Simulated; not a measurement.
NiBi (NiAs type)

```xyz
4
Lattice="4.1149 0.0000 0.0000 -2.0574 3.5636 0.0000 0.0000 0.0000 5.2453" Properties=species:S:1:pos:R:3 pbc="T T T"
Ni     0.0000     0.0000     2.6227
Ni     0.0000     0.0000     0.0000
Bi     0.0000     2.3757     1.3113
Bi     2.0574     1.1879     3.9340
```

The relaxed cell is deformed in two ways at once: its volume V is scaled, and at that volume it is stretched along z (the c axis of the conventional cell) so that c/a changes. Fractional atomic positions are held.

These are r2SCAN (plane waves to 500 eV, PAW, scalar-relativistic) values and carry that method's errors. k mesh 13×13×9 (Γ-centred), Fermi-Dirac smearing 0.05 eV. Stress and pressure are positive under compression. With partly filled bands, the response to shear is sensitive to the k mesh, so small differences along c/a are uncertain. NiBi is run without spin polarisation. NiBi was relaxed with its symmetry unable to fall. Spin-orbit coupling is left out, though Bi is heavy. This structure of NiBi comes from the Materials Project and wasn't matched to a measured cell, so whether it has been observed is unchecked. The last digit holds for this mesh only.

Changes of σzz (GPa) from the point V/V₀ = 1.000, (c/a)/(c/a)₀ = 1.000 when one coordinate moves alone (two changes are said to add if the coupling is within 5 % of the smaller one, nearly so within 20 %):

| point | change |
|---|---|
| V/V₀ = 1.000, (c/a)/(c/a)₀ = 0.920 | 4.57 |
| V/V₀ = 1.000, (c/a)/(c/a)₀ = 0.947 | 2.66 |
| V/V₀ = 1.000, (c/a)/(c/a)₀ = 0.973 | 1.15 |
| V/V₀ = 0.960, (c/a)/(c/a)₀ = 1.000 | 4.59 |
| V/V₀ = 0.973, (c/a)/(c/a)₀ = 1.000 | 2.94 |
| V/V₀ = 0.987, (c/a)/(c/a)₀ = 1.000 | 1.41 |
| V/V₀ = 1.013, (c/a)/(c/a)₀ = 1.000 | -1.30 |
| V/V₀ = 1.027, (c/a)/(c/a)₀ = 1.000 | -2.49 |
| V/V₀ = 1.040, (c/a)/(c/a)₀ = 1.000 | -3.59 |
| V/V₀ = 1.000, (c/a)/(c/a)₀ = 1.027 | -0.97 |
| V/V₀ = 1.000, (c/a)/(c/a)₀ = 1.053 | -1.92 |
| V/V₀ = 1.000, (c/a)/(c/a)₀ = 1.080 | -2.78 |

**Question.** What is the change at V/V₀ = 0.973, (c/a)/(c/a)₀ = 0.973, where both move, and how far is it from the sum?

**Answer.** The sum of the single changes is 2.94 + (1.15) = 4.09; the calculation gives 4.20, so the coupling contributes 0.11 (under 20 % of the smaller single change, nearly additive).

**Question.** Do the two effects add at V/V₀ = 0.973, (c/a)/(c/a)₀ = 1.053? Give the computed change.

**Answer.** The sum of the single changes is 2.94 + (-1.92) = 1.02; the calculation gives 0.79, so the coupling contributes -0.23 (under 20 % of the smaller single change, nearly additive).

(A scan under strain: stresses follow from slopes of the energy per volume, elastic moduli from its curvatures.)
